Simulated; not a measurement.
The relaxed structure here is a generated cell of CdSe: the first start was made by a random draw of sites in a space group, and the end was not matched to a known phase here, so it may be hypothetical. Known forms of CdSe include space group No. 186, 216.

A relaxed structure of CdSe. These are r2SCAN (plane waves to 500 eV, PAW, scalar-relativistic) values and carry that method's errors.

```cif
data_Cd2Se2
_chemical_formula_sum 'Cd2 Se2'
_space_group_name_H-M_alt 'P 1'
_space_group_IT_number 1
_cell_length_a 5.10074
_cell_length_b 5.10074
_cell_length_c 5.10074
_cell_angle_alpha 105.367
_cell_angle_beta 105.367
_cell_angle_gamma 118.034
loop_
_space_group_symop_operation_xyz
  'x, y, z'
loop_
_atom_site_label
_atom_site_type_symbol
_atom_site_fract_x
_atom_site_fract_y
_atom_site_fract_z
_atom_site_occupancy
Cd1 Cd 0.75000 0.25000 0.50000 1
Cd2 Cd 0.00000 0.00000 0.00000 1
Se1 Se 0.25000 0.75000 0.50000 1
Se2 Se 0.50000 0.50000 0.00000 1
```

Task: Find the space group and the Wyckoff positions (tolerance 0.01 Å).

Result: Space group I4₁/amd, origin choice 1 (No. 141); a = b = 6.1843 Å, c = 5.2516 Å, α = β = γ = 90.00°

```csv
atom,site,symmetry,x,y,z
Cd,4a,-4m2,0.0000,0.0000,0.0000
Se,4b,-4m2,0.0000,0.0000,0.5000
```

Task: Give the shortest distances between elements (the closest pairs, up to four, under 3.6 Å).

Result: Cd–Se 2.63 Å; Cd–Cd 3.36 Å; Se–Se 3.36 Å.

Volume per atom: 25.11 Å³
Density: 6.33 g/cm³
Band gap: no gap (metallic)
Density of states at the Fermi level: about 0.25 states/eV/atom (0.05 eV Fermi–Dirac broadening, 12×12×12 k-mesh)

No spin polarisation in the result.

The run could not lose the symmetry of its start, so the end can be a saddle point.

All atoms sit on sites fixed by symmetry, so only the cell could relax.
